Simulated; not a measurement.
ZrN (rock salt), relaxed with LDA (plane waves, PAW): a = b = c = 4.525 Å, α = β = γ = 90.00°.

```
Property              Value
--------------------  -----
ΔH_f (eV/atom)        -2.11
B₀ by P(V) fit (GPa)    284
K_Hill (GPa)            284
G_Hill (GPa)            169
Θ_D (K)                 691
```

Task: The same phase is relaxed and computed with PBEsol in the same code. What are the cell and these values now?

Result: a = b = c = 4.5521 Å, α = β = γ = 90.00°.

- ΔH_f (eV/atom): -1.92
- B₀ by P(V) fit (GPa): 269
- K_Hill (GPa): 269
- G_Hill (GPa): 162
- Θ_D (K): 679

All cells were relaxed under the symmetry of their starts (and spin orders); stability against distortions was not tested throughout. Rows with no word on spin ran without spin polarisation. Scalar-relativistic: spin–orbit coupling is off unless named, which matters more the heavier the elements.

Potentials: the later of the program's two PAW sets.

The program is a plane-wave DFT code.

Formation energies count from the lowest solids of the elements computed at the same level, not from gases.
